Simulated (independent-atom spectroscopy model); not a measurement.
**GdNiSn: microprobe k-ratios**

Material: GdNiSn, density 8.923 g/cm³ (from a cell in the Crystallography Open Database). Simulated microprobe data: single-scattering Monte Carlo (8000 tracks, Dirac elastic cross sections, Joy-Luo stopping), k-ratios against notional pure-element standards, absorption on the way out, no fluorescence or Coster-Kronig feeding. H to Be give no line.

Beam 15 keV at normal incidence, take-off angle 40°.

| line | mass share (%) | k-ratio | k / mass fraction | escaping fraction | mean depth (nm) |
| --- | --- | --- | --- | --- | --- |
| Gd Lα | 47.0 | 0.431 | 0.92 | 0.94 | 150 |
| Ni Kα | 17.5 | 0.203 | 1.16 | 0.95 | 140 |
| Sn Lα | 35.5 | 0.333 | 0.94 | 0.85 | 180 |

Run: 0.42 s of CPU time on 1 thread of Intel(R) Xeon(R) Processor @ 2.60GHz (shared host), peak memory 0.87 GiB. The time includes the standards where they had not yet been cached.
